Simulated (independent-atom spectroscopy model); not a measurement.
**Angle-resolved photoemission from 0.41 nm TiSi₂ on SiO₂**

Model calculation of the angle-resolved photoelectron peak ratio of a uniform film on a substrate, with effective attenuation lengths from TPP-2M inelastic mean free paths (nominal band gaps) corrected for elastic scattering by the single-scattering albedo, Dirac-Hartree-Slater cross sections, magic-angle geometry in the dipole approximation. Angles are from the surface normal. Film TiSi₂ (3.94 g/cm³) on SiO₂ (2.2 g/cm³), photon energy 9251.7 eV, peaks Ti 1s (film) and O 1s (substrate).

Attenuation lengths: 6.43 nm for the film peak in the film, 12.0 nm for the substrate peak in the film and 17.5 nm in the substrate.

The ratio is R = R∞·[1 − exp(−d/(L_f cos θ))]/exp(−d/(L_s cos θ)), with L_f and L_s the first two lengths and R∞ = 10.36 the ratio of the bulk signals, which holds the third.

```
emission angle (°)  film/substrate ratio
                 0                 0.663
                10                 0.673
                20                 0.705
                30                 0.765
                40                 0.866
                45                 0.938
                50                  1.03
                55                  1.16
```
